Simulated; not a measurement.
Zr$_{2}$SN$_{2}$ in space group P-3m1 (No. 164; Zr on 2d, S on 1a, N on 2d) under volume change, the unnamed program at the PBE level (PAW), shape and atoms relaxed at each volume.

```json
[
 {"V (Å³/atom)": "13.371", "E − E(relaxed) (meV/atom)": "…", "P (GPa)": "…", "gap on the k-mesh (eV)": "…"},
 {"V (Å³/atom)": "13.812", "E − E(relaxed) (meV/atom)": "28.9", "P (GPa)": "11.08", "gap on the k-mesh (eV)": "0.62"},
 {"V (Å³/atom)": "14.253", "E − E(relaxed) (meV/atom)": "6.8", "P (GPa)": "5.10", "gap on the k-mesh (eV)": "0.61"},
 {"V (Å³/atom)": "14.694", "E − E(relaxed) (meV/atom)": "0.0", "P (GPa)": "0.00", "gap on the k-mesh (eV)": "0.60"},
 {"V (Å³/atom)": "15.135", "E − E(relaxed) (meV/atom)": "6.2", "P (GPa)": "-4.35", "gap on the k-mesh (eV)": "0.59"},
 {"V (Å³/atom)": "15.575", "E − E(relaxed) (meV/atom)": "…", "P (GPa)": "…", "gap on the k-mesh (eV)": "…"},
 {"V (Å³/atom)": "16.016", "E − E(relaxed) (meV/atom)": "49.9", "P (GPa)": "-11.16", "gap on the k-mesh (eV)": "0.57"}
]
```

Q: What belongs in the gaps?

A: 
- 13.371, E − E(relaxed) (meV/atom): 68.7
- 13.371, P (GPa): 18.09
- 13.371, gap on the k-mesh (eV): 0.63
- 15.575, E − E(relaxed) (meV/atom): 23.3
- 15.575, P (GPa): -8.04
- 15.575, gap on the k-mesh (eV): 0.58

Q: What does a third-order Birch–Murnaghan fit give for V₀, B₀ and B′?

A: V₀ = 14.69 Å³/atom, B₀ = 156 GPa, B′ = 4.3.

Q: How does the gap respond to pressure near equilibrium?

A: dE_g/d ln V ≈ -0.3 eV, so dE_g/dP = −(dE_g/d ln V)/B₀ ≈ 2.2 meV/GPa (for the gap sampled on this mesh).

The workflow started from a Materials Project entry (that database holds measured and hypothetical structures alike); the Crystallography Open Database files this formula in space group No. 164, but the cells were not matched. Its standing as an ambient phase is unchecked. The cell was relaxed with PBE under the symmetry of its start; its stability against distortions is not shown here. The run is not spin-polarised. Spin–orbit coupling is left out wherever it is not named.

Potentials: the later of the program's two PAW sets.
